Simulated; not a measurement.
# Strain and the gap of MgCdS2 (P4/mmm)

MgCdS2 (P4/mmm) from a database structure, relaxed with r2SCAN in a PAW code. It is tetragonal, P4/mmm (No. 123); conventional cell a = 3.783 Å, c = 5.353 Å, 19.15 Å³ an atom. Around Mg lie 6 S at 2.67–2.68 Å; around Cd lie 6 S at 2.67–2.68 Å; around S lie 4 Mg at 2.67 Å and 2 Cd at 2.68 Å; around S lie 4 Cd at 2.67 Å and 2 Mg at 2.68 Å.

The axes x, y and z are those of this cell:
```xyz
4
Lattice="3.7830 0.0000 0.0000 0.0000 3.7830 0.0000 0.0000 0.0000 5.3525" Properties=species:S:1:pos:R:3 pbc="T T T"
Mg    1.8915    1.8915    2.6763
Cd    0.0000    0.0000    0.0000
S     0.0000    0.0000    2.6763
S     1.8915    1.8915    0.0000
```

Unstrained: With r2SCAN the valence top lies at R and the conduction bottom at M, 0.731 eV higher; the smallest vertical gap, at Γ, is 2.028 eV. HSE06 gives an indirect gap of 1.227 eV, from R to M; the least direct gap is 2.490 eV at Γ. Meshes: r2SCAN 8×8×6, HSE06 6×6×4. Strains are changes of length per length, and xy shears are angles. After each strain the atoms were relaxed again with r2SCAN within the symmetry that the strain leaves, so tilts or polar shifts that break it weren't tested; points keep the names that they have in the unstrained zone. Calculated for a static, non-magnetic cell.

Changes of the least gap in eV (an overlap counts as a negative gap):

| strain | volume change (%) | space group | r2SCAN | HSE06 | energy rise, r2SCAN (meV/atom) |
| --- | --- | --- | --- | --- | --- |
| uniaxial +4.71 % along x | +4.7 | Pmmm | -0.031 | -0.048 | 17.4 |
| uniaxial -0.96 % along z | -1.0 | P4/mmm | -0.018 | -0.018 | 0.8 |
| isotropic +0.93 % on every length | +2.8 | P4/mmm | +0.007 | +0.001 | 3.8 |
| xy shear, engineering strain (angle) -1.37 % | 0.0 | Cmmm | -0.015 | -0.015 | 0.5 |

Uniaxial +4.71 % along x, other directions held. HSE06: the gap goes from 1.227 to 1.179 eV (-0.048 eV); the R points, equivalent before, split by 62 meV, and the valence top lies at those like (1/2, 0, 1/2). Stress change with r2SCAN, compression positive: xx -5.78, yy -1.81, zz -2.37 GPa.

Uniaxial -0.96 % along z, other directions held. HSE06: the gap goes from 1.227 to 1.209 eV (-0.018 eV). Stress change with r2SCAN, compression positive: xx +0.51, yy +0.51, zz +1.44 GPa.

Isotropic +0.93 % on every length. HSE06: the gap goes from 1.227 to 1.228 eV (+0.001 eV). Stress change with r2SCAN, compression positive: xx -2.13, yy -2.13, zz -2.13 GPa. For HSE06, dE_g/d ln V = 0.1 eV over this step.

Xy shear, engineering strain (angle) -1.37 %. HSE06: the gap goes from 1.227 to 1.212 eV (-0.015 eV). Stress change with r2SCAN, compression positive: xx +0.03, yy +0.03, zz +0.01, xy +0.62 GPa.

Spin-orbit coupling is left out.

The meshes of the hybrids are coarse, so their gaps aren't converged to the digits shown.

Wall times with 4 atoms in the input: r2SCAN single point (5 runs), 5.1 to 7.9 s each; HSE06 single point (5 runs), 58 to 77 s each. They ran on 4 threads of Arm Neoverse V1. Launch command: `dft run input.yaml --threads 4 --pin off --max-ram 4608MiB --backend cpu --events-out ev --progress --plain --runs-dir out`. Each time covers all that its run computed. The hosts were shared with other jobs. The program was a development build.
